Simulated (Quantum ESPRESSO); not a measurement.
An isovalent swap in BaHI: field gradients

Host, cell and atoms relaxed with PBE and no dispersion term (field gradients by the PAW reconstruction of the field gradient on a scalar-relativistic PBE ground state (a modified build of Quantum ESPRESSO, JTH datasets), 30 Ha, k-mesh 5×5×3 through Γ):

| site | site symmetry | Vzz (a.u.) | η_Q | ∣C_Q∣ (MHz) |
|---|---|---|---|---|
| Ba (atoms 1, 2) | 4mm | 0.506 | 0.00 | 29.1 (¹³⁷Ba) |
| H (atoms 3, 4) | -4m2 | under 0.02 | – | under 0.013 (²H) |
| I (atoms 5, 6) | 4mm | 0.078 | 0.00 | 12.8 (¹²⁷I) |

Its cell: a = b = 4.746 Å, c = 7.954 Å, α = β = γ = 90.00°.

Changed cell (atom 5 is the new one; 30 Ha, k-mesh 5×5×3 through Γ):

```
Ba2BrH2I
1.0
    4.62362     0.00000     0.00000
    0.00000     4.62362     0.00000
    0.00000     0.00000     7.98927
Ba H Br I
2 2 1 1
Direct
  0.50000   0.00000   0.81086
  0.00000   0.50000   0.16440
  0.50000   0.50000   0.99591
  0.00000   0.00000   0.99591
  0.00000   0.50000   0.68195
  0.50000   0.00000   0.35098
```
The cell was made here from a computed Materials Project entry: one of 2 I replaced by Br, cell and atoms relaxed (PBE without dispersion, pw.x of Quantum ESPRESSO, symmetry kept). The parent is BaHI in P4/nmm; whether this form has been observed was not checked. The swapped cell is a model, not a known phase. Stability against distortions was not tested.

Quadrupole moments taken as inputs (sizes, barn, from the tables of PySCF and pymatgen): ¹³⁷Ba 0.245, ²H 0.00286, ¹²⁷I 0.696, ⁷⁹Br 0.313.

Convention: |Vzz| is the largest principal value, η_Q = (Vxx − Vyy)/Vzz, |C_Q| = |eQVzz/h|. Cores are frozen. Against all-electron runs on small test molecules, this scheme's |Vzz| missed by −5 % on Br. Ba, I had no test against all-electron runs. Spin–orbit coupling is left out, a limit on Ba, I. The structure is static (0 K, no zero-point motion).

Task: What do the sites of the changed cell show?

Result: 
```tsv
site	distance to atom 5 (Å)	Vzz (a.u.)	η_Q	∣C_Q∣ (MHz)
Ba1 (atom 1)	3.43	0.360	0.00	20.7
Ba2 (atom 2)	3.85	0.588	0.00	33.9
H (atoms 3, 4)	3.41	under 0.02	–	under 0.013
Br (atom 5)	–	-0.273	0.00	20.0
I (atom 6)	4.20	0.180	0.00	29.4
```
The swap repeats in every cell, so this is an ordered compound and not a dilute impurity.
